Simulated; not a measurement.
LiGaO$_{2}$ in space group R-3m (No. 166; Ga on 3a, Li on 3b, O on 6c) at seven volumes, HSE06 in a plane-wave PAW code, shape and atoms relaxed at each. One row is withheld.

```
V (Å³/atom)  P (GPa)  gap on the k-mesh (eV)
-----------  -------  ----------------------
8.000          15.56                    6.71
8.264           9.51                    6.45
8.528              ?                       ?
8.791          -0.02                    5.96
9.055          -3.78                    5.73
9.319          -6.98                    5.51
9.582          -9.73                    5.29
```

### Question
Fit the shown pressures and predict the withheld one.

### Answer
P = (3/2)B₀(x^(7/2) − x^(5/2))[1 + (3/4)(B′ − 4)(x − 1)] with x = (V₀/V)^(2/3). Least squares on the six rows gives V₀ = 8.790 Å³/atom, B₀ = 135 GPa, B′ = 4.24. At V = 8.528, x = 1.0204 and P = 4.36 GPa. The run itself gave 4.36 GPa.

### Question
Do the same for the gap.

### Answer
A parabola in y = ln(V/V₀) gives E_g = 5.96 + (-7.8)y + (1)y² eV; at y = -0.0303 that is 6.20 eV. The run gave 6.21 eV.

The cell is a constructed one: a structure type filled with these elements; the Crystallography Open Database copy checked does not list it. COD files the formula under space group No. 33, so this cell is another polymorph or a model. Whether it is the stable phase at ambient conditions was not checked. The HSE06 relaxation kept the symmetry of its start; whether a distortion lowers the energy is not shown. Scalar-relativistic: spin–orbit coupling is off unless named, which matters more the heavier the elements.

Potentials: the later of the program's two PAW sets.
